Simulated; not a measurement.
An input for a plane-wave PAW code:

```yaml
crystal:
  lattice:
    - [-2.3108019634, 2.3108019634, 4.604269203]
    - [2.3108019634, -2.3108019634, 4.604269203]
    - [2.3108019634, 2.3108019634, -4.604269203]
  atoms:
    - { symbol: Al, position: [0.0, 0.0, 0.0] }
    - { symbol: Pa, position: [0.75, 0.25, 0.5], spin: 2.0 }
    - { symbol: Pa, position: [0.25, 0.75, 0.5], spin: 2.0 }
    - { symbol: Pa, position: [0.5, 0.5, 0.0], spin: 2.0 }
basis:
  ecutwfc: 420
  ecutrho_ratio: 4
kpoints:
  mp_grid: { grid: [6, 6, 6] }
hamiltonian:
  xc: lda
scf:
  occupations: { method: gaussian, width: 0.05 }
output:
  forces: true
  stress: true
  eigenvalues: true
  populations: true
magnetization:
  spin_polarized: true
```

Launched as:
```sh
dft run input.yaml --threads 4 --pin off --max-ram 4096MiB --backend cpu --events-out ev --progress --plain --runs-dir out
```

The chain of runs began from a structure of the Materials Project database, expanded in volume; all values here are this work's own. Such entries can be computed or ordered models and not known phases.

**Question.** What will the run give?

**Answer.** Pressure -11.4 GPa, gap on the mesh zero (metallic), no spin moment left (LDA, scalar-relativistic).

The output:

```
band count auto-derived: 48 (N_el = 42.0; filled up to band 21; 29 by the electrons, moments and atoms)
Pseudopotentials: kind: paw
Pseudopotential: Al, paw, valence charge 3, recommended cutoff 420 eV (normal), Al.paw
Pseudopotential: Pa, paw, valence charge 13, recommended cutoff 420 eV (normal), Pa.paw
Crystal: 4 atoms, lattice volume = 98.344 Å³
Basis set: ecut = 420 eV, 1975 PW (Γ)
Bands: 48, of which v1, the nominal top of the filled ones, is band 21 counted from 1 (20 counted from 0)
Symmetry: 16 space group operations
Space group: I4/mmm (ITA 139), of the structure as read, at distance tolerance 4.6e-5 Å
Magnetic group: BNS 139.531 (UNI 1191), of the structure as read, at distance tolerance 4.6e-5 Å
k-points: 30 of 216
Initial density: superposition of atomic densities (chi_scale 0.1, normalization cell)
Starting moments: Σ|m| = 6 μB on 3 of 4 sites
Initial wavefunctions: pseudopotential atomic-orbital guess
Functional: x = slater, c = lda
```

```
SCF iter   1: F=—  HF=-40350.325521 eV  |F-HF|=—  |Δ(HF+E_count)|=         —  Δρ=6.32e-2 (↑6.32e-2 ↓3.33e-2)  dr2=2.48e0  dr2_m=1.86e0  M=1.784 μB ∫|m|=1.784 μB
Mixer restart at iter 1: flushing history
SCF iter   2: F=—  HF=-40349.851269 eV  |F-HF|=—  |Δ(HF+E_count)|=   4.74e-1  Δρ=4.69e-2 (↑4.69e-2 ↓2.59e-2)  dr2=1.34e0  dr2_m=1.06e0  M=1.438 μB ∫|m|=1.438 μB
SCF iter   3: F=—  HF=-40349.276351 eV  |F-HF|=—  |Δ(HF+E_count)|=   5.75e-1  Δρ=3.20e-3 (↑2.86e-3 ↓3.20e-3)  dr2=2.74e-2  dr2_m=2.06e-3  M=0.498 μB ∫|m|=0.498 μB
SCF iter   4: F=—  HF=-40349.341428 eV  |F-HF|=—  |Δ(HF+E_count)|=   6.51e-2  Δρ=2.77e-3 (↑1.24e-3 ↓2.77e-3)  dr2=9.57e-3  dr2_m=2.19e-3  M=0.379 μB ∫|m|=0.379 μB
SCF iter   5: F=—  HF=-40349.378027 eV  |F-HF|=—  |Δ(HF+E_count)|=   3.66e-2  Δρ=1.48e-3 (↑6.24e-4 ↓1.48e-3)  dr2=2.34e-3  dr2_m=7.41e-4  M=0.182 μB ∫|m|=0.182 μB
SCF iter   6: F=—  HF=-40349.379659 eV  |F-HF|=—  |Δ(HF+E_count)|=   1.63e-3  Δρ=4.29e-4 (↑4.29e-4 ↓2.42e-4)  dr2=3.49e-4  dr2_m=3.01e-5  M=0.028 μB ∫|m|=0.028 μB
SCF iter   7: F=—  HF=-40349.380746 eV  |F-HF|=—  |Δ(HF+E_count)|=   1.09e-3  Δρ=2.03e-4 (↑2.03e-4 ↓1.55e-4)  dr2=6.61e-6  dr2_m=2.81e-5  M=0.036 μB ∫|m|=0.036 μB
SCF iter   8: F=—  HF=-40349.380782 eV  |F-HF|=—  |Δ(HF+E_count)|=   3.68e-5  Δρ=9.63e-5 (↑9.63e-5 ↓7.18e-5)  dr2=2.21e-6  dr2_m=6.18e-6  M=0.016 μB ∫|m|=0.016 μB
SCF iter   9: F=—  HF=-40349.380790 eV  |F-HF|=—  |Δ(HF+E_count)|=   8.03e-6  Δρ=7.39e-6 (↑5.41e-6 ↓7.39e-6)  dr2=1.62e-7  dr2_m=1.12e-8  M=-0.001 μB ∫|m|=0.001 μB
SCF iter  10: F=—  HF=-40349.380791 eV  |F-HF|=—  |Δ(HF+E_count)|=   2.53e-8  Δρ=2.29e-6 (↑2.29e-6 ↓1.86e-6)  dr2=6.12e-9  dr2_m=2.63e-9  M= 0.000 μB ∫|m|=0.000 μB
SCF iter  11: F=-40349.380790 eV  HF=-40349.380791 eV  |F-HF|=5.39e-8  |Δ(HF+E_count)|=   1.03e-8  Δρ=2.72e-6 (↑2.72e-6 ↓2.55e-6)  dr2=5.91e-8  dr2_m=2.08e-11  M=0.000 μB ∫|m|=0.000 μB
```

```
SCF 1 converged in 11 iterations: F = -40349.380790 eV  dr2 = 5.91e-8
SCF converged after 11 iterations
Magnetization: 0.0001 μB (21.0000 up, 21.0000 down)
Absolute magnetization: 0.0001 μB (∫|ρ↑−ρ↓|, with the PAW one-centre terms)
Per-site moments (μB) at R_I (Å): [(0.00000, 1.34551), (0.00002, 1.34551), (0.00002, 1.34551), (0.00001, 1.34551)]
Free energy (F): -40349.380790 eV
E sigma→0 (E₀):  -40349.372513 eV
Entropy (-TS):   -0.016554 eV (-4.139 meV/atom)
Fermi energy:    16.151541 eV
--- Per-component energies (eV) ---
  E_band       = 69.045518
  E_kinetic    = 768.512881
  E_local      = -1247.829434  (includes V_loc(G=0)·N_el)
  E_nonlocal   = 597.200073
  E_hartree    = 418.600883
  E_xc         = -740.698568
  E_vxc        = -565.481589  (∫ρ·V_xc dr)
  E_paw        = -36723.652396  (= ΣΔE_a)
  E_vpaw       = -320.559528  (= ΣTr[D̂ρ^β])
  E_aug_tail   = 0.000009  (compensation charges beyond the density's cutoff)
  E_ewald      = -3422.369993
  E_core_change = 0.872307  (= ΣΔE_core)
  E_smearing   = -0.016554  (= −TS)
--- Forces (eV/Å), atoms counted from 1 ---
  atom   1  Al     0.00000000     0.00000000     0.00000000
  atom   2  Pa     0.00000000     0.00000000     0.00000000
  atom   3  Pa     0.00000000     0.00000000     0.00000000
  atom   4  Pa     0.00000000     0.00000000     0.00000000
--- Stress (GPa, compression-positive) ---
      -11.957276       0.000000       0.000000
        0.000000     -11.957276       0.000000
        0.000000       0.000000     -10.219786
  P = ⅓ Tr σ = -11.3781 GPa (-113.781 kbar)
--- Löwdin populations: 4 sites ---
  site symbol       q [e]    m [muB]
     0     Al      2.5238     0.0000
     1     Pa     13.1355     0.0000
     2     Pa     13.1355     0.0000
     3     Pa     13.1315     0.0000
```

These numbers lack spin–orbit coupling. The starting moments died out; a magnetic state reached from other starts isn't excluded. The k-mesh is coarse, so small energy differences aren't converged.

Of two timed runs behind this (inputs of 4 atoms), the shorter took 16 s of wall time and the longer 1.8 min, on 4 threads (processor not recorded). For example: LDA single point, 16 s. The program was a development build.
